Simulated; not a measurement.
# Formation energy of PaPtSi (BaPtSb-type structure)

Level of theory: DFT, PBEsol, scalar-relativistic, collinear spin; plane waves to 420 eV with PAW datasets, Γ-centred 8×8×8 mesh, 0.05 eV Gaussian smearing. The datasets are the program's generated set soft_2.

This is a trial structure made by placing the elements on a prototype's sites, so it needn't be the stable form.

It takes space group P-6m2 (No. 187, hexagonal). Conventional cell: a = 4.202 Å, b = 4.202 Å, c = 3.719 Å, α = 90.00°, β = 90.00°, γ = 120.00°. Pa (site symmetry -6m2) is surrounded by 6 Pt at 3.06 Å and 6 Si at 3.06 Å. Pt (site symmetry -6m2) is surrounded by 3 Si at 2.43 Å. Si (site symmetry -6m2) has 3 Pt at 2.43 Å as nearest neighbours. (Shells end 15 % past the nearest neighbour.)

The elements were computed in their standard states with the same datasets, cutoff and functional (metals past bismuth relaxed, though not below 94.5 % of their measured volumes, the rest of the way estimated from pressure and bulk modulus). Total energies depend on the potentials used, so only differences within one code and one set of settings carry meaning.

Energy of the relaxed cell (3 atoms, smearing extrapolated to zero): -26475.190 eV. Elements, in eV/atom: Pa -13466.883, Pt -12383.816, Si -621.493.

Task: What is the formation energy?

Result: [-26475.190 − (1 × -13466.883 + 1 × -12383.816 + 1 × -621.493)] / 3 = -1.00 eV/atom, or -96 kJ per mole of atoms.

The value is for 0 K, without zero-point energy. A negative value shows stability against the elements alone, not against other compounds or structures.

With 35 valence electrons in the calculation's cell and no magnetic order, the bands, two electrons each, can't all be full or empty: band theory demands a metal. (Only strong correlation, outside this picture, could make a Mott insulator of it.)

Scalar-relativistic only: spin–orbit splittings of the heavy atoms' levels are missing. The starting moments died out; a magnetic state reached from other starts isn't excluded.

Cost: 5 of the runs behind this (inputs of 3 atoms) took 16 to 23 s of wall time each (median 20 s), on 4 threads (processor not recorded). Launch command: `dft run input.yaml --threads 4 --pin off --max-ram 4096MiB --backend cpu --events-out ev --progress --plain --runs-dir out`. The program was a development build.
